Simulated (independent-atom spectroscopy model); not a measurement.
**X-ray reflectivity of CuO / GaN**

Calculated: specular X-ray reflectivity by Parratt recursion with Névot-Croce roughness and Henke factors; no beam divergence or background; θ is the grazing angle of incidence, not 2θ. Photon energy 10000 eV; layers from the top.

```csv
layer,density (g/cm³),thickness (nm),roughness of its top (nm)
CuO,5.74,4.44,0.73
GaN,6.15,substrate,0.82
```

| θ (°) | log₁₀ R |
| --- | --- |
| 0.1 | -0.03 |
| 0.15 | -0.05 |
| 0.2 | -0.07 |
| 0.25 | -0.14 |
| 0.3 | -1.04 |
| 0.35 | -1.50 |
| 0.4 | -1.82 |
| 0.45 | -2.07 |
| 0.5 | -2.29 |
| 0.55 | -2.50 |
| 0.6 | -2.70 |
| 0.65 | -2.90 |
| 0.7 | -3.09 |
| 0.75 | -3.29 |
| 0.8 | -3.49 |
| 0.85 | -3.69 |
| 0.9 | -3.88 |
| 0.95 | -4.06 |
| 1 | -4.23 |
| 1.05 | -4.39 |
| 1.1 | -4.54 |
| 1.15 | -4.68 |
| 1.2 | -4.82 |
| 1.25 | -4.96 |
| 1.3 | -5.11 |
| 1.35 | -5.26 |
| 1.4 | -5.42 |
| 1.45 | -5.59 |
| 1.5 | -5.77 |
| 1.55 | -5.95 |
| 1.6 | -6.14 |
| 1.65 | -6.32 |
| 1.7 | -6.51 |
| 1.75 | -6.69 |
| 1.8 | -6.87 |
| 1.85 | -7.05 |
| 1.9 | -7.22 |
| 1.95 | -7.40 |
| 2 | -7.57 |
| 2.05 | -7.75 |
| 2.1 | -7.94 |
| 2.15 | -8.13 |
| 2.2 | -8.32 |
| 2.25 | -8.53 |
| 2.3 | -8.74 |
| 2.35 | -8.95 |

The reflectivity stays below one half from 0.3° on. Away from its ends the grid shows no minima deeper than 0.02 in log₁₀ R, and log₁₀ R is -8.9 at 2.35°.
